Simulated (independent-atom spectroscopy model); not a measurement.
Simulated: specular X-ray reflectivity by Parratt recursion with Névot-Croce roughness and Henke factors; no beam divergence or background; θ is the grazing angle of incidence, not 2θ. Photon energy 8047.8 eV (λ = 1.5406 Å).

Task: A film of Sc lies on Si (density 2.33 g/cm³, roughness 0.2 nm). What thickness, density and surface roughness give this curve?

(θ (°), log₁₀ R): (0.070, -0.02), (0.090, -0.03), (0.110, -0.03), (0.130, -0.04), (0.150, -0.05), (0.170, -0.07), (0.190, -0.08), (0.210, -0.11), (0.230, -0.19), (0.250, -0.46), (0.270, -0.88), (0.290, -1.01), (0.310, -1.39), (0.330, -1.49), (0.350, -1.53), (0.370, -1.79), (0.390, -2.03), (0.410, -1.98), (0.430, -2.02), (0.450, -2.26), (0.470, -2.49), (0.490, -2.42), (0.510, -2.41), (0.530, -2.59), (0.550, -2.86), (0.570, -2.86), (0.590, -2.76), (0.610, -2.84), (0.630, -3.10), (0.650, -3.28), (0.670, -3.15), (0.690, -3.10), (0.710, -3.26), (0.730, -3.56), (0.750, -3.59), (0.770, -3.43), (0.790, -3.44), (0.810, -3.67), (0.830, -3.96), (0.850, -3.86), (0.870, -3.70), (0.890, -3.77), (0.910, -4.07), (0.930, -4.32), (0.950, -4.11), (0.970, -3.98), (0.990, -4.10), (1.010, -4.47), (1.030, -4.64), (1.050, -4.35), (1.070, -4.25), (1.090, -4.43), (1.110, -4.88), (1.130, -4.93), (1.150, -4.58), (1.170, -4.52), (1.190, -4.76), (1.210, -5.33), (1.230, -5.19), (1.250, -4.81)

Result: The curve was made with thickness 44.6 nm, density 2.95 g/cm³ and roughness 0.87 nm. In a fit the fringe spacing fixes the thickness, the fringe contrast, and the critical angle where the film's is the higher one, the density, and the decay at high angle the roughness. Three successive clear minima on this grid, from 1.03° to 1.21°, give λ/(2Δsin θ) ≈ 49 nm without a refraction correction.
